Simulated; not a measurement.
**Understanding CsCmO₂ (NaFeO2-type structure) from first principles**

Computed with an electronic-structure code (plane waves, PAW, 420 eV cutoff): PBEsol, scalar-relativistic, collinear spin, 10×10×10 k-mesh, Gaussian smearing of 0.05 eV. The datasets are the program's generated set soft_2.

This is a trial structure made by placing the elements on a prototype's sites, so it needn't be the stable form.

The relaxed structure (symmetry read at 0.01 Å). It takes space group R-3m (No. 166, trigonal). The conventional cell has a = 3.607 Å, b = 3.607 Å, c = 20.396 Å, α = 90.00°, β = 90.00°, γ = 120.00°. Around Cs (site symmetry -3m) lie 6 O at 3.06 Å. Around Cm (site symmetry -3m) lie 6 O at 2.38 Å. Around O (site symmetry 3m) lie 3 Cm at 2.38 Å. (Neighbours are counted to 15 % beyond the shortest distance.)

Results at this level of theory:

| Item | Value |
| --- | --- |
| Volume | 19.15 Å³/atom |
| Band gap | 0.71 eV |
| Smallest direct gap | 1.01 eV (over both spins) |
| Magnetic state | ferromagnetic (the only order tried) |
| Site spin moments | Cm 6.31 μB |
| Spin moment of the cell | 7.00 μB |
| f electrons (orthogonalised atomic orbitals) | Cm 7.19 |

Formal charges Cs⁺, Cm³⁺, O²⁻ leave Cm³⁺ with an open 5f⁷ shell. A part-filled shell gives a gap only if something splits it: here on each such atom exchange fills one spin channel and leaves the other empty, so the half-filled shell acts almost as a closed one, and the gap is 0.71 eV.

Hund's first rule gives Cm³⁺ with 7 f electrons 7 unpaired spins, a spin moment of 7 μB; the run has 6.31 μB on Cm (atomic spheres) and 7.19 f electrons on orthogonalised orbitals. The moment is close to the ion's, so in this run the shell is localised and nearly fully polarised.

What fixes the bond lengths?

Shannon's ionic radii give a check on the bond lengths: Cs⁺ with 6 neighbours 1.67 Å + O²⁻ 1.40 Å = 3.07 Å against a computed mean of 3.06 Å; Cm³⁺ with 6 neighbours 0.97 Å + O²⁻ 1.40 Å = 2.37 Å against a computed mean of 2.38 Å. Sums and bonds agree within 3 %, so ion sizes set the bond lengths.

Semilocal functionals without a U place occupied f levels too high and empty ones too low, so gaps that touch them come out too small. Scalar-relativistic only: spin–orbit splittings of the heavy atoms' levels are missing. The run wasn't fully tested for a lower electronic state. Site moments are of spin, integrated over atomic spheres. No antiparallel order was tried.

A run of the calculation behind this (4 atoms in its input, 3 SCF iterations) took 26 s of wall time on 4 threads of Intel Xeon Platinum 8488C (Sapphire Rapids), with a peak memory of 1.3 GiB. Command: `dft run input.yaml --threads 4 --pin off --max-ram 4096MiB --backend cpu --events-out ev --progress --plain --runs-dir out`. The host was shared, and the program was a development build.
